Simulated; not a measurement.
Unnamed-code input:

Unnamed-code input:
```yaml
crystal:
  lattice:
    - [3.1285989662, 0.0, 0.0]
    - [0.0, 3.1285989662, 0.0]
    - [0.0, 0.0, 3.1285989662]
  atoms:
    - { symbol: Au, position: [0.0, 0.0, 0.0] }
    - { symbol: Zn, position: [0.5, 0.5, 0.5] }
kpoints:
  mp_grid: { grid: [13, 13, 13] }
  band_path:
    path:
      - [[0.0, 0.0, 0.0], [0.0, 0.5, 0.0], [0.5, 0.5, 0.0], [0.0, 0.0, 0.0], [0.5, 0.5, 0.5], [0.0, 0.5, 0.0]]  # Γ-X-M-Γ-R-X
      - [[0.5, 0.5, 0.5], [0.5, 0.5, 0.0]]  # R-M
    npoints: 18
basis: { xc_grid: 2 }
hamiltonian:
  xc: pbesol
  pseudopotentials: { kind: paw }
scf:
  n_extra_bands: 8
  convergence: { dr2_threshold: 0.0000000001 }
  occupations: { method: gaussian, width: 0.1 }
checkpoint: { write: metal.run }
output:
  forces: true
  stress: true
  eigenvalues: true
  cutoff_correction: 700 eV
  dos:
    e_range: [-15.0, 12.0]
    de: 0.05
    nscf_kmesh: { grid: [20, 20, 20] }
    projected: { site_lists: { cell: [Au, Zn] } }
```

Output (shortened):

```
Pseudopotentials: kind: paw
Pseudopotential: Au, paw, valence charge 19
Pseudopotential: Zn, paw, valence charge 12
Functional definition: PBEsol
Crystal: 2 atoms, lattice volume = 30.623 Å³
Basis set: ecut = 420 eV, 619 PW (Γ), exchange–correlation on 48×48×48 points (8 copies of the dense FFT grid, shifted against one another)
Bands: 24, of which v1, the nominal top of the filled ones, is band 16 counted from 1 (15 counted from 0)
Symmetry: 48 space group operations
Space group: Pm-3m (ITA 221), of the structure as read, at distance tolerance 3.1e-5 Å
k-points: 84 of 2197
PAW frozen core: Au, regenerated for the run's functional, and the local potential with it
PAW frozen core: Zn, regenerated for the run's functional, and the local potential with it
Initial wavefunctions: pseudopotential atomic-orbital guess
Eigensolver: davidson
Functional: x = pbesol(κ = 0.804, μ = 0.12345679012345678), c = pbesol(β = 0.046)
SCF iter   1: F=—  HF=-16288.453126 eV  |F-HF|=—  |Δ(HF+E_count)|=         —  Δρ=5.11e-3  dr2=4.67e-3  ethr=1.77e-3  ⟨swp⟩=5.1  Hψ=8276  notcnv=0  defer=30
all-band conjugate gradients solve this SCF's bands
preconditioner: auto → none
SCF iter   2: F=—  HF=-16288.452792 eV  |F-HF|=—  |Δ(HF+E_count)|=   3.34e-4  Δρ=1.44e-3  dr2=4.51e-4  ethr=1.51e-5  ⟨swp⟩=2.0  Hψ=3586  notcnv=0  defer=32
SCF iter   3: F=—  HF=-16288.452651 eV  |F-HF|=—  |Δ(HF+E_count)|=   1.41e-4  Δρ=1.30e-3  dr2=3.63e-4  ethr=1.45e-6  ⟨swp⟩=2.0  Hψ=2757  notcnv=0  defer=32
SCF iter   4: F=—  HF=-16288.452557 eV  |F-HF|=—  |Δ(HF+E_count)|=   9.36e-5  Δρ=3.85e-4  dr2=1.92e-5  ethr=1.17e-6  ⟨swp⟩=2.1  Hψ=2610  notcnv=0  defer=32
SCF iter   5: F=—  HF=-16288.452551 eV  |F-HF|=—  |Δ(HF+E_count)|=   5.81e-6  Δρ=7.76e-5  dr2=4.60e-7  ethr=6.19e-8  ⟨swp⟩=2.2  Hψ=2820  notcnv=0  defer=32
SCF iter   6: F=—  HF=-16288.452555 eV  |F-HF|=—  |Δ(HF+E_count)|=   3.71e-6  Δρ=1.17e-5  dr2=1.06e-8  ethr=1.48e-9  ⟨swp⟩=2.0  Hψ=3000  notcnv=0  defer=32
SCF iter   7: F=—  HF=-16288.452555 eV  |F-HF|=—  |Δ(HF+E_count)|=   6.44e-9  Δρ=1.82e-6  dr2=3.44e-10  ethr=3.42e-11  ⟨swp⟩=2.4  Hψ=3007  notcnv=0  defer=32
SCF iter   8: F=-16288.452555 eV  HF=-16288.452555 eV  |F-HF|=3.64e-12  |Δ(HF+E_count)|=  5.82e-11  Δρ=3.88e-8  dr2=2.59e-13  ethr=1.00e-12  ⟨swp⟩=7.8  Hψ=7806  notcnv=0
SCF 1 converged in 8 iterations: F = -16288.452555 eV  dr2 = 2.59e-13
NSCF: frozen V_eff on 110 k-points
NSCF: frozen V_eff on 286 k-points
SCF converged after 8 iterations
Free energy (F): -16288.452555 eV
Harris-Foulkes:  -16288.452555 eV  (|F-HF|=3.64e-12)
Internal energy: -16288.448087 eV  (E = F + TS)
E sigma→0 (E₀):  -16288.450321 eV
Entropy (-TS):   -0.004468 eV (-2.234 meV/atom)
Estimated correction to a cutoff of 700 eV: -0.003605 eV
Fermi energy:    17.327305 eV
--- Per-component energies (eV) ---
  E_band       = -161.500925
  E_kinetic    = 736.768344
  E_local      = -3215.957505  (includes V_loc(G=0)·N_el)
  E_nonlocal   = 690.372271
  E_hartree    = 1356.998161
  E_xc         = -363.534680
  E_vxc        = -328.825102  (∫ρ·V_xc dr)
  E_paw        = -11355.285591  (= ΣΔE_a)
  E_vpaw       = -757.856167  (= ΣTr[D̂ρ^β])
  E_aug_tail   = 0.000937  (compensation charges beyond the density's cutoff)
  E_ewald      = -4138.916859
  E_core_change = 1.106834  (= ΣΔE_core)
  E_smearing   = -0.004468  (= −TS)
  E_closure    =  0.000000  (closes the sum)
  Σ components = -16288.452555   (vs F -16288.452555, Δ=0.00e0)
  [band-id]    e_kinetic+e_local+e_nonlocal+2·e_hartree+e_vxc+e_vpaw+e_augmentation_tail = -161.500900   (vs E_band -161.500925, Δ=2.49e-5)
--- Forces (eV/Å), atoms counted from 1 ---
  atom   1  Au     0.00000000     0.00000000     0.00000000
  atom   2  Zn     0.00000000     0.00000000     0.00000000
  max |Σ_I F_I| component: 0.0 eV/Å
--- Stress (GPa, compression-positive) ---
       -0.011581       0.000000       0.000000
        0.000000      -0.011581       0.000000
        0.000000       0.000000      -0.011581
  P = ⅓ Tr σ = -0.0116 GPa (-0.116 kbar)
  The stress holds the Pulay correction. Without it, at fixed plane waves, as pw.x and ABINIT print it: P = -0.1004 GPa
  The stress includes an estimate of the error left by incomplete SCF convergence (largest component  0.0000 GPa; it does not cover the PAW one-centre terms).
--- Band table (eV; the first three rows and the last of 84) ---
  k-point 0: bands = ["-88.9987", "-40.3690", "-40.3690", "-40.3690", "6.4397", "9.0834", "9.0834", "9.8293", "9.8293", "9.8293", "11.7966", "11.7966", "13.5278", "13.5278", "13.5278", "22.2359", "22.2359", "22.2359", "26.3287", "29.4663", "29.4663", "35.4160", "35.4160", "35.4160"]
  k-point 1: bands = ["-88.9986", "-40.3715", "-40.3688", "-40.3688", "6.5467", "9.1084", "9.1169", "9.8282", "9.8282", "9.8388", "11.7775", "11.8253", "13.4431", "13.4431", "13.5182", "21.4138", "22.4404", "22.4404", "26.8384", "29.3465", "29.9466", "35.3325", "35.4266", "35.4266"]
  k-point 2: bands = ["-88.9984", "-40.3785", "-40.3683", "-40.3683", "6.8621", "9.1801", "9.2087", "9.8256", "9.8256", "9.8653", "11.7221", "11.9044", "13.2201", "13.2201", "13.4912", "19.8194", "23.0225", "23.0225", "27.4173", "29.0266", "31.4647", "35.1506", "35.1781", "35.1781"]
  k-point 83: bands = ["-88.9955", "-40.4048", "-40.4048", "-40.4048", "9.5135", "9.5448", "9.5448", "10.1523", "10.1523", "10.7149", "10.7925", "10.7925", "14.1154", "14.1154", "18.7441", "19.5766", "20.9196", "20.9196", "21.7307", "23.4795", "23.4795", "24.0999", "43.7366", "43.7366"]
  band table: 24 of 24 bands, residual norms ≤ 1.0e-3 eV
```

Cost: very roughly 13 core-seconds on shared cores.

The cell was relaxed with PBEsol under the symmetry of its start; of distortions, only those at the zone centre were tested. Scalar-relativistic: spin–orbit coupling is off unless named, which matters more the heavier the elements.

Potentials: the later of the program's two PAW sets.

The unnamed code is a plane-wave DFT program.
